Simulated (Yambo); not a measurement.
Yambo run on HgZnTe2 (space group P-4m2, No. 115). The wavefunctions are PBE (stringent potentials; pw.x of Quantum ESPRESSO, ONCV potentials, without SOC) ones on a 2×2×2 mesh (44 occupied bands); a = b = 4.4336 Å, c = 6.3074 Å, α = β = γ = 90.00°.

Yambo input:

```
rim_cut
HF_and_locXC
RandQpts= 1000000
RandGvec= 1 Ry
EXXRLvcs= 106.6 Ry
VXCRLvcs= 426.4 Ry
% QPkrange
 1 | 1 | 44 | 45 |
 4 | 4 | 44 | 45 |
 5 | 5 | 44 | 45 |
 6 | 6 | 44 | 45 |
%
```

k points by index: 1 = Γ, 4 = R, 5 = M, 6 = A.

Resulting energies as the program prints them:

```
#    K-point    Band    Eo [eV]    Ehf [eV]    Vxc [eV]    Vnlxc [eV]
#
    1    44    0.000000    -2.193684    -15.12302    -17.31671
    1    45    0.151001    4.279804    -13.18879    -9.059986
    4    44    -0.674031    -3.090439    -14.05065    -16.46706
    4    45    0.823427    4.676041    -12.34303    -8.490417
    5    44    -2.118807    -4.537564    -12.44741    -14.86617
    5    45    1.325449    4.796288    -11.95629    -8.485454
    6    44    -2.563965    -5.238088    -12.93758    -15.61170
    6    45    3.347488    7.670594    -13.86772    -9.544610
```
Exchange alone, without screening.

Geometry relaxed with PBEsol.

The structure is a Materials Project entry; no match was found in the copy of COD used, and its stability was not checked.
